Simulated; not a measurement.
Clean, relaxed (100) surface of Zr, space group Im-3m (No. 229) (top face towards +c; atoms held fixed, by place in the list: 1, 2):

```xyz
5
Lattice="3.5211 0.0000 0.0000 0.0000 3.5211 0.0000 0.0000 0.0000 24.0421" Properties=species:S:1:pos:R:3 pbc="T T T"
Zr    1.7605    1.7605    8.5000
Zr    0.0000    0.0000   10.2605
Zr    1.7605    1.7605   11.9920
Zr    0.0000    0.0000   13.7292
Zr    1.7605    1.7605   15.4187
```

These are results of DFT PBEsol, scalar-relativistic, plane waves, PAW, not measurements. Cutoff 420 eV; k points 8×8×1 on the computed 5-atom cell (Γ-centred); Gaussian smearing, width 0.10 eV; no spin polarisation. The cell repeats along c with a dipole correction in the vacuum.

Cu (atom) is adsorbed on the top face, one adsorbate per 12.4 Å², and relaxed from 3 starting sites (fractions of a and b). The adsorption energy is E(slab + adsorbate) − E(slab) − E(free adsorbate, spin-polarised where open-shell). Heights count from the highest slab atom after relaxation. Δφ is the top face's. Δp counts per cell along +c. Bonded neighbours lie within 1.25 times the sum of covalent radii (1.35 for H) and, on that scale, within 12 % of the closest. With the adsorbate the cell is lengthened along c to keep the vacuum.

| start | ends at | E_ads (eV) | height (Å) | shortest contact | Δφ (eV) | Δp (e·Å) |
| --- | --- | --- | --- | --- | --- | --- |
| top (Zr) at (0.50, 0.50) | (0.50, 0.50), 1 bonded neighbour (Zr) | -2.40 | 2.52 | Cu–Zr 2.52 Å | +0.76 | -0.054 |
| bridge (Zr-Zr) at (0.00, 0.50) | (0.00, 0.50), 2 bonded neighbours (Zr) | -3.05 | 1.97 | Cu–Zr 2.64 Å | +0.88 | -0.063 |
| hollow (over Zr) at (0.00, 0.00) | (0.00, 0.00), 5 bonded neighbours (Zr) | -4.19 | 1.16 | Cu–Zr 2.75 Å | +1.29 | -0.090 |

Among the sites tried, the lowest end comes from the hollow (over Zr) at (0.00, 0.00) start; other sites may lie lower.

Each end is the local minimum or symmetric point that its start leads to. This isn't the usual crystal structure of Zr. The slab is only 7.0 Å thick, so the energies aren't converged with thickness.

The adsorbed runs have no spin polarisation, so weakly bound open-shell ends lie too high.

Wall-clock times, where recorded: PBEsol cell relaxation, 4.9 s on 2 threads of Intel Xeon Platinum 8488C (Sapphire Rapids); PBEsol single point, 54 s on one thread (processor not recorded); PBEsol relaxation (4 runs, 5 to 6 atoms), 56 s to 3.3 min each on one thread (processor not recorded). Each time covers all that its run computed. Some hosts were shared, so the times are rough. The program was a development build.
